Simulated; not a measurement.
Structure search for DyPbC

Level of theory: DFT PBE, scalar-relativistic, plane waves, PAW, and for the lanthanide a 4f-in-core norm-conserving potential. Settings: cutoff 630 eV, Γ-centred meshes spaced at most about 0.3 Å⁻¹, and about 0.25 Å⁻¹ or finer for metals (2π included), Gaussian smearing. No spin polarisation.

Energies over the elements count from the elements' standard structures at the same level, with no fitted energy shifts.

All energies are static (0 K, no zero-point motion). Only the structures computed here compete, so a lower one can exist. Spin–orbit coupling, which can matter for Pb, is left out. In P4/mmm an odd number of valence electrons (the lanthanide is held trivalent, its 4f shell in the core) allows no gap without spin; another valence of the lanthanide, a larger cell or a magnetic state could open one. The reference form of C is held partly by dispersion forces, which this level lacks.

Invented guesses were relaxed alike, and ends that match in structure were merged. ΔE counts from the first row. Coordination counts C atoms around Dy and Pb (those within 1.25 times the shortest such distance or 1.15 times the sum of covalent radii, 1.27 where that leaves under three; a plus sign parts nearer from farther groups; the shortest distance is added where it exceeds 1.18 times the sum of covalent radii). The ends were matched against large subsets of the Crystallography Open Database and the Materials Project, so a missing match doesn't prove that a structure is unreported.

```csv
#,reached from,type and space group,atoms,Å³/atom,coordination,ΔE (meV/atom),gap on mesh (eV),in databases
1,KMgSb type (P4/nmm),P4/nmm (No. 129),6,23.4,"Dy 4, Pb 1",0,0.00,no match
2,SrHCl type (P4/nmm),P4/nmm (No. 129),6,22.3,"Dy 4, Pb 4 from 3.4 Å",135,0.00,no match
3,SbClO type (P4/nmm),P4/nmm (No. 129),6,21.0,"Dy 1+4, Pb 4 from 3.3 Å",479,0.00,no match
4,EuZnSi type (P6_3/mmc),P6_3/mmc (No. 194),6,20.9,"Dy 6 from 3.2 Å, Pb 3",722,0.00,no match
5,random cell,P4/mmm (No. 123),3,28.3,"Dy 8 from 3.8 Å, Pb 2",1599,0.00,no match
```

The lowest: Space group P4/nmm (No. 129), tetragonal, a = 4.816 Å, c = 6.052 Å. Around Dy lie 4 C at 2.46 Å, 4 Dy at 3.41 Å and 4 Pb at 3.68 Å; Pb has 1 C at 2.27 Å, 4 Pb at 3.44 Å and 4 Dy at 3.68 Å; C is surrounded by 1 Pb at 2.27 Å and 4 Dy at 2.46 Å. Its energy over the elements is +0.14 eV/atom. The separate elements lie lower, so it is unstable against them. An observed structure of this formula, if there is one, may be missing.

```yaml
crystal:
  lattice:
    - [4.81624, 0.00000, 0.00000]
    - [0.00000, 4.81624, 0.00000]
    - [0.00000, 0.00000, 6.05219]
  atoms:
    - { symbol: Dy, position: [0.00000, 0.00000, 0.00000] }
    - { symbol: Dy, position: [0.50000, 0.50000, 0.00000] }
    - { symbol: Pb, position: [0.50000, 0.00000, 0.54080] }
    - { symbol: Pb, position: [0.00000, 0.50000, 0.45920] }
    - { symbol: C, position: [0.50000, 0.00000, 0.91641] }
    - { symbol: C, position: [0.00000, 0.50000, 0.08359] }
```

The second: Space group P4/nmm (No. 129), tetragonal, a = 4.444 Å, c = 6.766 Å. Around Dy lie 4 C at 2.36 Å, 6 Pb at 3.31–3.58 Å and 4 Dy at 3.53 Å; Pb has 6 Dy at 3.31–3.58 Å, 4 C at 3.35 Å and 4 Pb at 3.59 Å; around C lie 4 Dy at 2.36 Å, 4 C at 3.14 Å and 4 Pb at 3.35 Å. Counting C atoms around Dy and Pb, the first has Dy 4, Pb 1 and the second has Dy 4, Pb 4 from 3.4 Å. Cells relaxed within their symmetry can be saddle points. Some types were kept out of the candidates beforehand, so the set may lack a known form.

The lanthanide is trivalent by construction, without f bands, f moments or other valences. The reference runs of the other elements, and any phases without the lanthanide, used 420 eV, which shifts energies against them by under 10 meV/atom. The lanthanide's reference is the lowest of its hcp, dhcp and fcc cells.
